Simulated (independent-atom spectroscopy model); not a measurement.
## X-ray reflectivity of HfN / Co / Zr / La / SrTiO₃

Simulated: specular X-ray reflectivity by Parratt recursion with Névot-Croce roughness and Henke factors; no beam divergence or background; θ is the grazing angle of incidence, not 2θ. Photon energy 8047.8 eV; layers from the top.

```tsv
layer	density (g/cm³)	thickness (nm)	roughness of its top (nm)
HfN	12.5	2.69	0.63
Co	8.76	1.98	0.6
Zr	6.47	31.2	0.21
La	6.06	5.73	0.86
SrTiO₃	5.12	substrate	0.8
```

```tsv
θ (°)	log₁₀ R
0.07	-0.01
0.09	-0.02
0.11	-0.02
0.13	-0.02
0.15	-0.03
0.17	-0.03
0.19	-0.04
0.21	-0.05
0.23	-0.05
0.25	-0.06
0.27	-0.07
0.29	-0.08
0.31	-0.10
0.33	-0.14
0.35	-0.26
0.37	-0.43
0.39	-0.48
0.41	-0.67
0.43	-0.70
0.45	-0.71
0.47	-0.84
0.49	-0.97
0.51	-0.98
0.53	-1.00
0.55	-1.09
0.57	-1.21
0.59	-1.27
0.61	-1.31
0.63	-1.36
0.65	-1.43
0.67	-1.52
0.69	-1.59
0.71	-1.66
0.73	-1.72
0.75	-1.78
0.77	-1.84
0.79	-1.93
0.81	-2.04
0.83	-2.12
0.85	-2.16
0.87	-2.20
0.89	-2.28
0.91	-2.42
0.93	-2.55
0.95	-2.60
0.97	-2.61
0.99	-2.66
1.01	-2.80
1.03	-2.98
1.05	-3.06
1.07	-3.05
1.09	-3.06
1.11	-3.16
1.13	-3.32
1.15	-3.43
1.17	-3.41
1.19	-3.38
1.21	-3.42
1.23	-3.52
1.25	-3.61
```

The reflectivity stays below one half from 0.37° on. Away from its ends the grid shows 1 minimum deeper than 0.02 in log₁₀ R, and log₁₀ R is -3.6 at 1.25°.
